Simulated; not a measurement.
# How far is this Ti₂C from the hull?

Method: DFT PBE, scalar-relativistic, plane waves, PAW. All cells share a 420 eV cutoff and Γ-centred k meshes spaced at most about 0.3 Å⁻¹ (about 0.25 or finer for metals, 2π included). No spin polarisation.

Energies over the elements count from the elements' standard structures at the same level, with no fitted energy shifts.

These are static total energies at zero pressure. The reference form of C is held partly by dispersion forces, which this level lacks.

The competitors are the elements and 4 reference phases of this chemical system (from databases or known types: Ti2C, Ti3C2, Ti8C5, TiC), relaxed at the same level; other known phases may be missing.

The candidate was reached from: a relaxed cell, shaken at random and relaxed again.

Space group Pmmn:1 (No. 59). a = 3.076 Å, b = 4.275 Å, c = 6.059 Å, α = 90.00°, β = 90.00°, γ = 90.00°
| atom | site | symmetry | x | y | z |
| --- | --- | --- | --- | --- | --- |
| Ti | 2b | mm2 | 0.0000 | 0.5000 | 0.6321 |
| Ti | 2b | mm2 | 0.0000 | 0.5000 | 0.1074 |
| C | 2a | mm2 | 0.5000 | 0.5000 | 0.8627 |

Question: Where does it stand against these competitors?

Answer: Not the lowest form: another structure of the same formula lies lower. Its formation energy is -0.620 eV/atom. The lowest competing phase at this composition is this:

| phase | space group | source | share of atoms | ΔE_f (eV/atom) |
| --- | --- | --- | --- | --- |
| Ti2C | Fd-3m (No. 227) | Materials Project | 1.0000 | -0.664 |

The candidate lies 44 meV/atom above this phase. The candidate matches no cell in the subsets of the Crystallography Open Database and the Materials Project at hand. Such a margin is small enough for a metastable phase. Checks: no imaginary mode on a 2×2×1 q mesh.
